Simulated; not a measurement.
Relaxed HfSi2 (C49 type, space group Cmcm):

```
HfSi2
1.0
    1.82513    -7.17483     0.00000
    1.82513     7.17483     0.00000
    0.00000     0.00000     3.63523
Si Hf
4 2
Direct
  0.94476   0.05524   0.75000
  0.05524   0.94476   0.25000
  0.24986   0.75014   0.75000
  0.75014   0.24986   0.25000
  0.60474   0.39526   0.75000
  0.39526   0.60474   0.25000
```

In each cell atom 6 (Hf, nearest neighbour Si at 2.672 Å; its periodic images, 3.6 Å or more away, move with it) moves by s·(0.683, -0.266, -0.680) (towards the nearest neighbour), the rest being held.

These are PBEsol (plane waves to 420 eV, PAW, scalar-relativistic) values and carry that method's errors. k mesh 11×11×10 (Γ-centred), Fermi-Dirac smearing 0.05 eV. Energies are smeared free energies. Left out: 3 of 11 points, with atoms too close for the PAW data. With partly filled bands, energies and forces of such displacements shift with the k mesh and the smearing. HfSi2 is run without spin polarisation. HfSi2 was relaxed with its symmetry unable to fall. Relaxed HfSi2 has the space group of a phase filed in the COD or a table of measured cells, and wasn't matched to it further. Spin-orbit coupling is left out, though Hf is heavy. ΔE is measured from the undisplaced structure. The last digit holds for this mesh only.

| s (Å) | ΔE (meV/cell) |
|---|---|
| -0.640 | withheld |
| -0.480 | 1625.3 |
| -0.320 | 695.5 |
| -0.160 | 170.0 |
| 0.000 | 0.0 |
| 0.160 | 173.2 |
| 0.320 | 730.2 |
| 0.480 | 1790.8 |

**Question.** Fit a polynomial form (powers 2, 3, 4) to the given rows and predict ΔE at s = -0.640.

**Answer.** Least squares on the 7 given rows: ΔE = (6602)·s² + (730.2)·s³ + (3522)·s⁴, in meV/cell with s in Å; root-mean-square residual 3.75 meV/cell. At -0.640 the fit gives 3103.7 meV/cell; the calculation gives 3032.7 meV/cell, so the extrapolation is off by 71.0 (+2.3 %). The quadratic term alone would give 2704.2 meV/cell.

(A displaced cell: forces are minus the slopes of the energy, force constants its curvatures, and phonons follow from these.)
